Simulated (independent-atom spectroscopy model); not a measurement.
X-ray reflectivity of TiN / SiO₂

Simulated: specular X-ray reflectivity by Parratt recursion with Névot-Croce roughness and Henke factors; no beam divergence or background; θ is the grazing angle of incidence, not 2θ. Photon energy 8047.8 eV; layers from the top.

```
layer  density (g/cm³)  thickness (nm)  roughness of its top (nm)
  TiN             4.69            2.03                       0.68
 SiO₂              2.2       substrate                       0.26
```

(θ (°), log₁₀ R): (0.100, -0.02), (0.150, -0.03), (0.200, -0.06), (0.250, -0.85), (0.300, -1.25), (0.350, -1.52), (0.400, -1.72), (0.450, -1.89), (0.500, -2.04), (0.550, -2.17), (0.600, -2.29), (0.650, -2.41), (0.700, -2.52), (0.750, -2.63), (0.800, -2.73), (0.850, -2.84), (0.900, -2.94), (0.950, -3.04), (1.000, -3.14), (1.050, -3.25), (1.100, -3.35), (1.150, -3.46), (1.200, -3.57), (1.250, -3.68), (1.300, -3.79), (1.350, -3.91), (1.400, -4.03), (1.450, -4.15), (1.500, -4.28), (1.550, -4.41), (1.600, -4.54), (1.650, -4.68), (1.700, -4.82), (1.750, -4.96), (1.800, -5.10), (1.850, -5.23), (1.900, -5.36), (1.950, -5.48), (2.000, -5.59), (2.050, -5.67), (2.100, -5.73), (2.150, -5.78), (2.200, -5.81), (2.250, -5.83), (2.300, -5.84), (2.350, -5.86), (2.400, -5.87), (2.450, -5.89), (2.500, -5.91), (2.550, -5.93)

The reflectivity stays below one half from 0.25° on. Away from its ends the grid shows no minima deeper than 0.02 in log₁₀ R, and log₁₀ R is -5.9 at 2.55°.
